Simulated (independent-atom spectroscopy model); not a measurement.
## Ion backscattering of MgFeF₆

Material: MgFeF₆, density 2.985 g/cm³ (from a DFT-relaxed cell). Simulated ion backscattering from a thin film (Rutherford cross sections with L'Ecuyer screening, mean atomic weights, no energy loss or resonances); ideal resolution, and atoms about as light as the ion give no peak.

Conditions: 0.3 MeV ¹H ions, scattering angle 170°.

| energy (keV) | assignment | relative intensity | kinematic factor | cross section (b/sr) |
| --- | --- | --- | --- | --- |
| 243.0 | F | 72.2 | 0.8100 | 1.17 |
| 254.5 | Mg | 21.4 | 0.8482 | 2.09 |
| 279.3 | Fe | 100.0 | 0.9309 | 9.75 |

Question: How do the shares of the listed intensity compare with the atomic fractions?

Answer: Fe: 51.6 % of the intensity, 12.5 % of the atoms; F: 37.3 % of the intensity, 75.0 % of the atoms; Mg: 11.1 % of the intensity, 12.5 % of the atoms. The Rutherford cross section grows roughly as Z².
